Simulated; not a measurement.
An input:

Input:
```yaml
crystal:
  lattice:
    - [4.0118898092, 0.0, 0.0]
    - [0.0, 4.0118898092, 0.0]
    - [0.0, 0.0, 11.3178197184]
  atoms:
    - { symbol: Ga, position: [0.0, 0.0, 0.7502776748] }
    - { symbol: As, position: [0.5, 0.0, 0.8751709143] }
    - { symbol: Ga, position: [0.5, 0.5, 0.0] }
    - { symbol: As, position: [0.0, 0.5, 0.1248290857] }
    - { symbol: Ga, position: [0.0, 0.0, 0.2497223252] }
    - { symbol: As, position: [0.5, 0.0, 0.3751855682] }
    - { symbol: Al, position: [0.5, 0.5, 0.5] }
    - { symbol: As, position: [0.0, 0.5, 0.6248144318] }
kpoints:
  mp_grid: { grid: [7, 7, 3] }
hamiltonian:
  xc: r2scan
  pseudopotentials: { paw: { folder: ./paw }, kind: paw }
scf:
  occupations: { method: gaussian, width: 0.01 }
relax:
  f_tol: 0.002
  max_steps: 60
  cell: { stress_tol: 0.008 }
output: { eigenvalues: true }
```

**Question.** How many symmetry operations and irreducible k-points will the run report?

**Answer.** 8 operations, 20 of 147 k-points.

**Question.** With a cutoff of 500 eV, how many plane waves at Γ?

**Answer.** 4665.

It took very roughly 3 core-minutes on shared server cores.

Space group P-4m2. The start of the workflow was typed in or built on a structure type; neither database checked (COD, Materials Project) lists it. Its standing as an ambient phase is unchecked. Symmetry was held in the r²SCAN relaxation; whether a distortion lowers the energy is not shown.

Potentials: the earlier of the program's two PAW sets. The files were generated under PBE; for other functionals the program regenerates the frozen cores, and for LDA and PBEsol the local potential too.

The program is a plane-wave DFT code.
